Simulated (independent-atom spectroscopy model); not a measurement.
**MgH₂Se₂O₆: electron backscattering and penetration**

Material: MgH₂Se₂O₆, density 3.316 g/cm³ (from a DFT-relaxed cell). Simulated by single-scattering Monte Carlo in a thick homogeneous target (6000 tracks per energy, so values carry statistical noise): Dirac partial-wave elastic cross sections of free atoms and continuous slowing down by the Joy-Luo formula, without straggling or secondary electrons. Tracks are followed down to 3 % of the beam energy or 100 eV, whichever is larger.

Beam tilt 70° from the normal.

```
beam (keV)  backscatter coefficient  mean exit energy / beam energy  depth holding 99 % of tracks (nm)  median deposition depth (nm)  radius holding 90 % of exits (nm)
         5                     0.50                            0.76                                230                            52                                160
        15                     0.53                            0.79                               1400                           350                                960
        20                     0.55                            0.80                               2400                           580                               1600
```

Run: 0.69 s of CPU time on 1 thread of Intel(R) Xeon(R) Processor @ 2.60GHz (shared host), peak memory 0.87 GiB.
